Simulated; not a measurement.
# TmAuN2: competing structures

Method: DFT PBE, scalar-relativistic, plane waves, PAW, and for the lanthanide a 4f-in-core norm-conserving potential. Settings: cutoff 690 eV, Γ-centred meshes spaced at most about 0.3 Å⁻¹, and about 0.25 Å⁻¹ or finer for metals (2π included), Gaussian smearing. No spin polarisation.

Formation energies are uncorrected and refer to the elements' standard structures at the same level (N₂ as a molecule).

These are static total energies at zero pressure. The comparison covers the computed candidates alone. These runs have no spin–orbit coupling, which can matter for Au.

Invented guesses were relaxed alike, and ends that match in structure were merged. ΔE counts from the first row. Coordination counts N atoms around Au and Tm (those within 1.25 times the shortest such distance or 1.15 times the sum of covalent radii, 1.27 where that leaves under three; a plus sign parts nearer from farther groups; the shortest distance is added where it exceeds 1.18 times the sum of covalent radii). The ends were matched against large subsets of the Crystallography Open Database and the Materials Project, so a missing match doesn't prove that a structure is unreported.

| # | reached from | type and space group | atoms | Å³/atom | coordination | ΔE (meV/atom) | gap on mesh (eV) | in databases |
| --- | --- | --- | --- | --- | --- | --- | --- | --- |
| 1 | NaLi2N type (Cmmm) | Cmmm (No. 65) | 4 | 19.2 | Tm 6, Au 12+4 from 3.6 Å | 0 | 0.00 | no match |
| 2 | YTmTe2 type (P4/mmm) | P4/mmm (No. 123) | 4 | 13.2 | Tm 6, Au 6 | 54 | 0.00 | no match |
| 3 | Ni2SbTe type (P-6m2) | P-6m2 (No. 187) | 4 | 15.0 | Tm 6, Au 6 from 2.8 Å | 167 | 0.00 | no match |
| 4 | CaCuO2 type (P4/mmm) | P4/mmm (No. 123) | 4 | 13.3 | Tm 8, Au 4 | 198 | 0.00 | no match |
| 5 | random cell | P-6m2 (No. 187) | 4 | 26.4 | Tm 2, Au 2 | 1066 | 0.00 | no match |

The lowest: Space group Cmmm (No. 65), orthorhombic, a = 4.708 Å, b = 5.734 Å, c = 5.701 Å. Tm has 2 N at 2.25 Å, 4 N at 2.43 Å and 2 Au at 2.85 Å; Au is surrounded by 2 Tm at 2.85 Å; N is surrounded by 1 N at 1.23 Å, 1 Tm at 2.25 Å and 2 Tm at 2.43 Å. Its energy over the elements is −0.21 eV/atom. A negative formation energy is needed for stability but isn't enough: competing phases decide. An observed structure of this formula, if there is one, may be missing.

```cif
data_structure
_symmetry_space_group_name_H-M 'Cmmm'
_symmetry_Int_Tables_number 65
_cell_length_a 4.7080
_cell_length_b 5.7339
_cell_length_c 5.7008
_cell_angle_alpha 90.000
_cell_angle_beta 90.000
_cell_angle_gamma 90.000
_cell_volume 153.89
loop_
_atom_site_label
_atom_site_type_symbol
_atom_site_symmetry_multiplicity
_atom_site_Wyckoff_symbol
_atom_site_fract_x
_atom_site_fract_y
_atom_site_fract_z
_atom_site_occupancy
Tm1 Tm 2 c 0.50000 0.00000 0.50000 1
Au1 Au 2 b 0.50000 0.00000 0.00000 1
N1 N 4 j 0.50000 0.60735 0.50000 1
```

The second: Space group P4/mmm (No. 123), tetragonal, a = 3.354 Å, c = 4.680 Å. Tm has 6 N at 2.34–2.37 Å and 8 Au at 3.33 Å; around Au lie 6 N at 2.34–2.37 Å and 8 Tm at 3.33 Å; N on its first site has 2 Au at 2.34 Å and 4 Tm at 2.37 Å; N on its second site has 2 Tm at 2.34 Å and 4 Au at 2.37 Å. Counting N atoms around Au and Tm, the first has Tm 6, Au 12+4 from 3.6 Å and the second has Tm 6, Au 6. The first holds N–N pairs (shortest 1.23 Å); in the second the shortest N–N distance is 3.33 Å. Cells relaxed within their symmetry can be saddle points.

```
Tm Au N
1.0
     3.35442    0.00000    0.00000
     0.00000    3.35442    0.00000
     0.00000    0.00000    4.67963
Tm Au N
1 1 2
Direct
  0.50000 0.50000 0.00000
  0.00000 0.00000 0.50000
  0.00000 0.00000 0.00000
  0.50000 0.50000 0.50000
```

Some structure types and database cells were kept out of the candidates from the start, so a known form may be missing.

The lanthanide is trivalent by construction, without f bands, f moments or other valences. The reference runs of the other elements, and any phases without the lanthanide, used 420 eV, which shifts energies against them by under 10 meV/atom. The lanthanide's reference is the lowest of its hcp, dhcp and fcc cells.
